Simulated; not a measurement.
Values for one crystal, relaxed and computed with PBEsol (plane waves, PAW); other levels are named.

```yaml
volume_per_atom: 16.67 Å³
electronic_character: metallic (no gap)
Density of states at the Fermi level: 0.09 states/eV per atom (mean over ±0.08 eV)
Pressure derivative B′: 4.5
Formation energy from the elements (no fitted shifts): 0.064 eV/atom
highest_zone_centre_frequency: 19.32 THz
zone_centre_stability: no imaginary mode at Γ
```

Problem. Pick the material that matches.
(A) Ge2BP, R3m (B on 3a, P on 3a, Ge on 3a, Ge on 3a)
(B) BP, NiAs type
(C) La2B, R-3m (La on 6c, B on 3a)
(D) AlCrB, Cmcm (Al on 4c, B on 4c, Cr on 4c)

Solution. A, Ge2BP, R3m (B on 3a, P on 3a, Ge on 3a, Ge on 3a)

The start of the workflow was typed in or built on a structure type; neither database checked (COD, Materials Project) lists it. Whether it is the stable phase at ambient conditions was not checked. Symmetry was held in the PBEsol relaxation. As this level gives no gap, phonon frequencies hold no LO–TO term and depend on the k-mesh and smearing (Fermi–Dirac, 0.1 eV here). The references are the lowest solids computed at this level, not always the standard phases. Scalar-relativistic: spin–orbit coupling is off unless named, which matters more the heavier the elements.

Potentials: the earlier of the program's two PAW sets. The files were generated under PBE; for other functionals the program regenerates the frozen cores, and for LDA and PBEsol the local potential too.
